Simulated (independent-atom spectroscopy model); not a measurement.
Ho₅SbPd₂: electron backscattering and penetration

Material: Ho₅SbPd₂, density 9.624 g/cm³ (from a DFT-relaxed cell). Monte Carlo simulation with 6000 electron tracks, free-atom Dirac elastic cross sections and the Joy-Luo stopping power; no straggling, secondaries or channelling.

Beam tilt 45° from the normal.

```tsv
beam (keV)	backscatter coefficient	mean exit energy / beam energy	depth holding 99 % of tracks (nm)	median deposition depth (nm)	radius holding 90 % of exits (nm)
3	0.50	0.74	57	14	30
5	0.51	0.76	120	30	63
7	0.52	0.77	190	50	100
```

Run: 0.52 s of CPU time on 1 thread of Intel(R) Xeon(R) Processor @ 2.60GHz (shared host), peak memory 0.87 GiB.
